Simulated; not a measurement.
Zr2CF2:
```
CELL_PARAMETERS angstrom
      3.30314     0.00000     0.00000
     -1.65157     2.86061     0.00000
      0.00000     0.00000    37.00000
ATOMIC_POSITIONS crystal
  F  0.33333 0.66667 0.43071
  Zr 0.66667 0.33333 0.46673
  C  0.00000 0.00000 0.50000
  Zr 0.33333 0.66667 0.53327
  F  0.66667 0.33333 0.56929
```
The layer is periodic in x and y and isolated along z.

In-plane strain on the PBE-relaxed layer, atoms relaxed; DFT-PBE with PAW potentials. Strained cells keep their symmetry and size, so buckling under compression is not allowed; words on stability below refer to the unstrained layer.

| strain x / y (%) | ΔE (meV/atom) | tension xx (N/m) | tension yy (N/m) | thickness (Å) | work function (eV) |
|---|---|---|---|---|---|
| -4 / -4 | 43.9 | -9.39 | -9.39 | 5.33 | 4.23 |
| -2 / -2 | ? | ? | ? | ? | ? |
| -1 / 0 | 1.0 | -1.76 | -0.57 | 5.15 | 3.98 |
| 0 / 0 | 0.0 | 0.00 | 0.00 | 5.13 | 3.96 |
| 1 / 0 | 1.0 | 1.66 | 0.54 | 5.11 | 3.95 |
| 2 / 2 | 10.4 | 4.26 | 4.26 | 5.05 | 3.93 |
| 4 / 4 | ? | ? | ? | ? | ? |

Fill in the missing entries.


- 4 / 4, ΔE (meV/atom): 40.3
- 4 / 4, tension xx (N/m): 7.96
- 4 / 4, tension yy (N/m): 7.96
- 4 / 4, thickness (Å): 4.98
- 4 / 4, work function (eV): 3.92
- -2 / -2, ΔE (meV/atom): 11.1
- -2 / -2, tension xx (N/m): -4.84
- -2 / -2, tension yy (N/m): -4.84
- -2 / -2, thickness (Å): 5.21
- -2 / -2, work function (eV): 4.04

Space group P-3m1 (M2XT2 MXene (fcc sites)-type). The layer was typed in or built on a layer type; whether it exists free-standing was not checked. The PBE relaxation kept the symmetry of its start; whether a distortion lowers the energy is not shown. No spin polarisation was allowed.

Potentials: the later of the program's two PAW sets.
